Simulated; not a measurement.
Input:

Input:
```yaml
crystal:
  lattice:
    - [2.9098001714, 0.0, 0.0]
    - [0.0, 2.9098001714, 0.0]
    - [0.0, 0.0, 2.9098001714]
  atoms:
    - { symbol: Si, position: [0.5, 0.5, 0.5] }
    - { symbol: Ru, position: [0.0, 0.0, 0.0] }
kpoints:
  mp_grid: { grid: [14, 14, 14] }
basis: { xc_grid: 2 }
hamiltonian:
  xc: pbesol
  pseudopotentials: { paw: { folder: ./paw }, kind: paw }
scf:
  occupations: { method: gaussian, width: 0.05 }
relax:
  f_tol: 0.002
  max_steps: 60
  cell: { stress_tol: 0.015 }
output: { eigenvalues: true }
```

Output (shortened):

```
Pseudopotential: Si, paw, valence charge 4
Pseudopotential: Ru, paw, valence charge 16
Functional definition: PBEsol
Crystal: 2 atoms, lattice volume = 24.637 Å³
Basis set: ecut = 420 eV, 461 PW (Γ), exchange–correlation on 40×40×40 points (8 copies of the dense FFT grid, shifted against one another)
Bands: 14, of which v1, the nominal top of the filled ones, is band 10 counted from 1 (9 counted from 0)
Symmetry: 48 space group operations
Space group: Pm-3m (ITA 221), of the structure as read, at distance tolerance 2.9e-5 Å
k-points: 120 of 2744
SCF iter   1: F=—  HF=-6440.448506 eV  |F-HF|=—  |Δ(HF+E_count)|=         —  Δρ=1.21e-1  dr2=4.22e0  ethr=3.10e-3  ⟨swp⟩=5.4  Hψ=9326  notcnv=0
preconditioner: auto → none
SCF iter   2: F=—  HF=-6439.830768 eV  |F-HF|=—  |Δ(HF+E_count)|=   6.18e-1  Δρ=7.33e-2  dr2=1.64e0  ethr=3.10e-3  ⟨swp⟩=3.0  Hψ=3880  notcnv=0  defer=6
SCF iter   3: F=—  HF=-6439.471055 eV  |F-HF|=—  |Δ(HF+E_count)|=   3.60e-1  Δρ=4.69e-3  dr2=2.61e-3  ethr=3.10e-3  ⟨swp⟩=2.3  Hψ=2883  notcnv=0  defer=6
SCF iter   4: F=—  HF=-6439.470903 eV  |F-HF|=—  |Δ(HF+E_count)|=   1.52e-4  Δρ=5.36e-4  dr2=1.48e-5  ethr=1.30e-5  ⟨swp⟩=2.4  Hψ=3600  notcnv=0  defer=5
SCF iter   5: F=—  HF=-6439.470914 eV  |F-HF|=—  |Δ(HF+E_count)|=   1.10e-5  Δρ=8.83e-5  dr2=9.51e-7  ethr=7.38e-8  ⟨swp⟩=2.1  Hψ=2009  notcnv=0  defer=5
SCF iter   6: F=-6439.470914 eV  HF=-6439.470914 eV  |F-HF|=3.26e-8  |Δ(HF+E_count)|=   1.04e-7  Δρ=1.23e-5  dr2=3.47e-8  ethr=5.00e-10  ⟨swp⟩=5.5  Hψ=7889  notcnv=0
SCF 1 converged in 6 iterations: F = -6439.470914 eV  dr2 = 3.47e-8
relax step   1: F+E_penalty+E_count = -6439.47091399 eV  Δ(F+E_penalty+E_count) = +0.000e0 eV  max|allowed force component| = 0.0 eV/Å  Δτ_max = 0.0000 Å  P = -0.023 GPa  Ω = 24.637 Å³  (6 SCF iters, dr2 threshold 1.00e-7 eV, accepted)
Crystal: 2 atoms, lattice volume = 24.635 Å³
iter 1 solved again at ethr=6.65e-10 eV; its pass at ethr=3.10e-3 eV (dr2=1.33e-7 eV) is discarded
SCF iter   1: F=—  HF=-6439.470924 eV  |F-HF|=—  |Δ(HF+E_count)|=         —  Δρ=2.11e-5  dr2=1.37e-7  ethr=6.65e-10  ⟨swp⟩=1.1  Hψ=9245  notcnv=0
preconditioner: auto → none
SCF iter   2: F=—  HF=-6439.470917 eV  |F-HF|=—  |Δ(HF+E_count)|=   7.47e-6  Δρ=5.80e-6  dr2=9.88e-9  ethr=6.65e-10  ⟨swp⟩=2.1  Hψ=2363  notcnv=0
iter 3 did not close the SCF: its close was put off for the readings that it lacked (scf_convergence_deferred on its scf_iter line)
SCF iter   3: F=-6439.470917 eV  HF=-6439.470917 eV  |F-HF|=1.33e-10  |Δ(HF+E_count)|=   2.10e-9  Δρ=1.17e-6  dr2=2.25e-10  ethr=4.94e-11  ⟨swp⟩=1.9  Hψ=2167  notcnv=0
iter 4 did not close the SCF: its close was put off for the readings that it lacked (scf_convergence_deferred on its scf_iter line)
SCF iter   4: F=-6439.470917 eV  HF=-6439.470917 eV  |F-HF|=9.09e-13  |Δ(HF+E_count)|=  2.82e-11  Δρ=1.73e-7  dr2=2.12e-12  ethr=1.13e-12  ⟨swp⟩=2.0  Hψ=2283  notcnv=0
iter 5 did not close the SCF: its close was put off for the readings that it lacked (scf_convergence_deferred on its scf_iter line)
SCF iter   5: F=-6439.470917 eV  HF=-6439.470917 eV  |F-HF|=1.82e-12  |Δ(HF+E_count)|=  2.73e-12  Δρ=1.40e-8  dr2=1.54e-14  ethr=1.00e-12  ⟨swp⟩=1.0  Hψ=1680  notcnv=0
iter 6 did not close the SCF: its close was put off for the readings that it lacked (scf_convergence_deferred on its scf_iter line)
SCF iter   6: F=-6439.470917 eV  HF=-6439.470917 eV  |F-HF|=2.73e-12  |Δ(HF+E_count)|=  2.73e-12  Δρ=1.49e-9  dr2=3.05e-16  ethr=1.00e-12  ⟨swp⟩=1.0  Hψ=1680  notcnv=0
SCF iter   7: F=-6439.470917 eV  HF=-6439.470917 eV  |F-HF|=0.00e0  |Δ(HF+E_count)|=  9.09e-13  Δρ=3.28e-10  dr2=7.68e-18  ethr=1.00e-12  ⟨swp⟩=1.0  Hψ=3841  notcnv=0
SCF 2 converged in 7 iterations: F = -6439.470917 eV  dr2 = 7.68e-18
relax step   2: F+E_penalty+E_count = -6439.47091673 eV  Δ(F+E_penalty+E_count) = -2.732e-6 eV  max|allowed force component| = 0.0 eV/Å  Δτ_max = 0.0000 Å  P = +0.003 GPa  Ω = 24.635 Å³  energy of the carried Pulay correction = +2.560e-6 eV  (7 SCF iters, dr2 …
Crystal: 2 atoms, lattice volume = 24.635 Å³
iter 1 solved again at ethr=7.20e-8 eV; its pass at ethr=3.10e-3 eV (dr2=1.44e-5 eV) is discarded
SCF iter   1: F=—  HF=-6439.470927 eV  |F-HF|=—  |Δ(HF+E_count)|=         —  Δρ=1.53e-6  dr2=4.08e-10  ethr=7.20e-8  ⟨swp⟩=2.8  Hψ=13639  notcnv=0
preconditioner: auto → none
SCF iter   2: F=—  HF=-6439.470917 eV  |F-HF|=—  |Δ(HF+E_count)|=   1.01e-5  Δρ=8.44e-7  dr2=1.51e-10  ethr=2.04e-12  ⟨swp⟩=3.2  Hψ=3836  notcnv=0
SCF iter   3: F=—  HF=-6439.470917 eV  |F-HF|=—  |Δ(HF+E_count)|=  1.82e-11  Δρ=5.42e-7  dr2=5.69e-11  ethr=1.00e-12  ⟨swp⟩=1.0  Hψ=1680  notcnv=0
SCF iter   4: F=—  HF=-6439.470917 eV  |F-HF|=—  |Δ(HF+E_count)|=  1.09e-11  Δρ=3.04e-7  dr2=1.61e-11  ethr=1.00e-12  ⟨swp⟩=1.0  Hψ=1680  notcnv=0
SCF iter   5: F=—  HF=-6439.470917 eV  |F-HF|=—  |Δ(HF+E_count)|=    0.00e0  Δρ=2.45e-7  dr2=1.05e-11  ethr=1.00e-12  ⟨swp⟩=1.0  Hψ=1680  notcnv=0
iter 6 did not close the SCF: its close was put off for the readings that it lacked (scf_convergence_deferred on its scf_iter line)
SCF iter   6: F=-6439.470917 eV  HF=-6439.470917 eV  |F-HF|=9.09e-13  |Δ(HF+E_count)|=  9.09e-13  Δρ=9.58e-8  dr2=1.52e-12  ethr=1.00e-12  ⟨swp⟩=1.0  Hψ=1680  notcnv=0
iter 7 did not close the SCF: its close was put off for the readings that it lacked (scf_convergence_deferred on its scf_iter line)
SCF iter   7: F=-6439.470917 eV  HF=-6439.470917 eV  |F-HF|=9.09e-13  |Δ(HF+E_count)|=  9.09e-13  Δρ=7.49e-8  dr2=9.84e-13  ethr=1.00e-12  ⟨swp⟩=1.0  Hψ=1680  notcnv=0
iter 8 did not close the SCF: its close was put off for the readings that it lacked (scf_convergence_deferred on its scf_iter line)
SCF iter   8: F=-6439.470917 eV  HF=-6439.470917 eV  |F-HF|=9.09e-13  |Δ(HF+E_count)|=    0.00e0  Δρ=1.16e-8  dr2=1.79e-14  ethr=1.00e-12  ⟨swp⟩=1.0  Hψ=1680  notcnv=0
iter 9 did not close the SCF: its close was put off for the readings that it lacked (scf_convergence_deferred on its scf_iter line)
SCF iter   9: F=-6439.470917 eV  HF=-6439.470917 eV  |F-HF|=0.00e0  |Δ(HF+E_count)|=    0.00e0  Δρ=6.72e-9  dr2=7.97e-15  ethr=1.00e-12  ⟨swp⟩=1.0  Hψ=1680  notcnv=0
SCF iter  10: F=-6439.470917 eV  HF=-6439.470917 eV  |F-HF|=9.09e-13  |Δ(HF+E_count)|=  1.82e-12  Δρ=1.07e-9  dr2=1.39e-16  ethr=1.00e-12  ⟨swp⟩=2.1  Hψ=4561  notcnv=0
SCF 3 converged in 10 iterations: F = -6439.470917 eV  dr2 = 1.39e-16
relax step   3: F+E_penalty+E_count = -6439.47091673 eV  Δ(F+E_penalty+E_count) = +2.728e-12 eV  max|allowed force component| = 0.0 eV/Å  Δτ_max = 0.0000 Å  P = +0.003 GPa  Ω = 24.635 Å³  stress off target by 3.02e-3 GPa  SCF on the basis re-selected at this …
basis re-selected at this cell: Δ(F+E_penalty+E_count) = +2.728e-12 eV, ΔP =  0.000 GPa vs the last step
the relaxation is at rest under the 48 symmetry operations that the run kept from its start: a minimum is not shown …
SCF converged after 10 iterations
Stability not checked: this state was not tested for a lower state beside it, because too few of the mixer's solves of this state at the end of the SCF gave a …
Free energy (F): -6439.470917 eV
Harris-Foulkes:  -6439.470917 eV  (|F-HF|=9.09e-13)
Internal energy: -6439.470447 eV  (E = F + TS)
E sigma→0 (E₀):  -6439.470682 eV
Entropy (-TS):   -0.000469 eV (-0.235 meV/atom)
Fermi energy:    19.629460 eV
--- Per-component energies (eV) ---
  E_band       = -67.849452
  E_kinetic    = 510.065071
  E_local      = -1654.487308  (includes V_loc(G=0)·N_el)
  E_nonlocal   = 437.676929
  E_hartree    = 598.345625
  E_xc         = -228.582638
  E_vxc        = -267.082265  (∫ρ·V_xc dr)
  E_paw        = -3939.163314  (= ΣΔE_a)
  E_vpaw       = -290.713805  (= ΣTr[D̂ρ^β])
  E_aug_tail   = 0.000677  (compensation charges beyond the density's cutoff)
  E_ewald      = -2163.610346
  E_core_change = 0.284857  (= ΣΔE_core)
  E_smearing   = -0.000469  (= −TS)
  E_closure    =  0.000000  (closes the sum)
  Σ components = -6439.470917   (vs F -6439.470917, Δ=0.00e0)
  [band-id]    e_kinetic+e_local+e_nonlocal+2·e_hartree+e_vxc+e_vpaw+e_augmentation_tail = -67.849452   (vs E_band -67.849452, Δ=-2.67e-7)
--- Forces (eV/Å), atoms counted from 1 ---
  atom   1  Si     0.00000000     0.00000000     0.00000000
  atom   2  Ru     0.00000000     0.00000000     0.00000000
  max |Σ_I F_I| component: 0.0 eV/Å
--- Stress (GPa, compression-positive) ---
        0.003016       0.000000       0.000000
        0.000000       0.003016       0.000000
        0.000000       0.000000       0.003016
  P = ⅓ Tr σ = 0.0030 GPa (0.030 kbar)
--- Band table (eV; the first three rows and the last of 120) ---
  k-point 0: bands = ["-53.2802", "-23.2320", "-23.2320", "-23.2320", "6.2887", "14.3380", "14.3380", "18.6609", "18.6609", "18.6609", "22.2053", "22.2053", "22.2053", "28.9992"]
  k-point 1: bands = ["-53.2790", "-23.2467", "-23.2307", "-23.2307", "6.3892", "14.3489", "14.3796", "18.4415", "18.4415", "18.6770", "21.8370", "22.4959", "22.4959", "28.7398"]
  k-point 2: bands = ["-53.2758", "-23.2877", "-23.2270", "-23.2270", "6.6865", "14.3294", "14.4995", "17.9439", "17.9439", "18.7226", "21.0628", "23.2104", "23.2104", "28.0695"]
  k-point 119: bands = ["-53.2113", "-23.4477", "-23.4477", "-23.4477", "12.3744", "12.3744", "12.3744", "16.3856", "20.3622", "20.3622", "22.3333", "22.3333", "22.3333", "26.0889"]
--- Relaxed structure (2 steps of the walk, 2 accepted, 1 SCFs on fresh bases) ---
  F+E_penalty+E_count = -6439.47091673 eV   max|allowed force component| = 0.0 eV/Å   (the final SCF, on the basis selected at the relaxed cell)
  cell:  # Å, volume = 24.6347 Å³
    - [2.9097071885606014, 0.0, 0.0]
    - [0.0, 2.9097071885606014, 0.0]
    - [0.0, 0.0, 2.9097071885606014]
  atoms:
    - { symbol: Si, position: [0.5, 0.5, 0.5] }
    - { symbol: Ru, position: [0.0, 0.0, 0.0] }
```

Cost: about 7 core-seconds (a rough figure) on shared cores.

The first step of the workflow began from a Materials Project structure, measured or hypothetical; the Crystallography Open Database copy checked does not list it. Whether it is the stable phase at ambient conditions was not checked. The cell was relaxed with PBEsol under the symmetry of its start; whether a distortion lowers the energy is not shown. The run is not spin-polarised. Spin–orbit coupling is left out wherever it is not named.

Potentials: the earlier of the program's two PAW sets. The files were generated under PBE; for other functionals the program regenerates the frozen cores, and for LDA and PBEsol the local potential too.

The program is a plane-wave DFT code.
